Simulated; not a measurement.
Consider the following.

TiC:
```cif
data_CTi
_chemical_formula_sum 'Ti1 C1'
_space_group_name_H-M_alt 'P 1'
_space_group_IT_number 1
_cell_length_a 3.01284
_cell_length_b 3.01284
_cell_length_c 3.01284
_cell_angle_alpha 60.000
_cell_angle_beta 60.000
_cell_angle_gamma 60.000
loop_
_space_group_symop_operation_xyz
  'x, y, z'
loop_
_atom_site_label
_atom_site_type_symbol
_atom_site_fract_x
_atom_site_fract_y
_atom_site_fract_z
_atom_site_occupancy
Ti1 Ti 0.00000 0.00000 0.00000 1
C1 C 0.50000 0.50000 0.50000 1
```

This is the LDA-relaxed structure.

All from plane-wave PAW LDA, unless another level is named. Estimate the electronic character.

metallic (no gap).

And the density of states at the Fermi level?

0.13 states/eV per atom (mean over ±0.08 eV).

Next, the formation energy from the elements (no fitted shifts)?

-0.93 eV/atom.

Space group Fm-3m (rock salt). Symmetry was held in the LDA relaxation. No spin polarisation was allowed. The references are the lowest solids computed at this level, not always the standard phases.

Potentials: the earlier of the program's two PAW sets. The files were generated under PBE; for other functionals the program regenerates the frozen cores, and for LDA and PBEsol the local potential too.
